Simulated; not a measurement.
AlInZnO4:
```
CELL_PARAMETERS angstrom
      3.24126     0.00000     0.00000
     -1.62063     2.80702     0.00000
      0.00000     0.00000    40.00000
ATOMIC_POSITIONS crystal
  O  0.00000 0.00000 0.58868
  Al 0.33333 0.66667 0.42330
  O  0.33333 0.66667 0.46677
  Zn 0.66667 0.33333 0.58470
  O  0.66667 0.33333 0.52425
  In 0.00000 0.00000 0.50101
  O  0.00000 0.00000 0.41132
```
Free-standing layer in the xy plane with vacuum along z and no interaction between images.

In-plane strain on the PBE-relaxed layer, atoms relaxed; PBE in a plane-wave PAW code. The layer is polar, so its two faces have different work functions; the one listed is that of the upper (+z, Zn–O) face. Strained cells keep their symmetry and size, so buckling under compression is not allowed; words on stability below refer to the unstrained layer.

```
strain x / y (%)  ΔE (meV/atom)  tension xx (N/m)  tension yy (N/m)  thickness (Å)  work function (eV)
----------------  -------------  ----------------  ----------------  -------------  ------------------
-2 / -2                       ?                 ?                 ?              ?                   ?
-1 / 0                      0.9             -2.22             -1.18           7.14                5.94
0 / 0                       0.0              0.00              0.00           7.09                5.95
1 / 0                         ?                 ?                 ?              ?                   ?
2 / 2                      10.1              5.94              5.94           6.91                6.00
```

**Question.** What belongs in the gaps?

**Answer.** 
- 1 / 0, ΔE (meV/atom): 0.9
- 1 / 0, tension xx (N/m): 2.12
- 1 / 0, tension yy (N/m): 1.10
- 1 / 0, thickness (Å): 7.05
- 1 / 0, work function (eV): 5.96
- -2 / -2, ΔE (meV/atom): 11.3
- -2 / -2, tension xx (N/m): -7.30
- -2 / -2, tension yy (N/m): -7.30
- -2 / -2, thickness (Å): 7.28
- -2 / -2, work function (eV): 5.94

Space group P3m1 (InGaZnO4 single slab-type). The layer was typed in or built on a layer type; whether it exists free-standing was not checked. The PBE relaxation kept the symmetry of its start; its stability against distortions is not shown here. Scalar-relativistic: spin–orbit coupling is off unless named, which matters more the heavier the elements.

Potentials: the later of the program's two PAW sets.
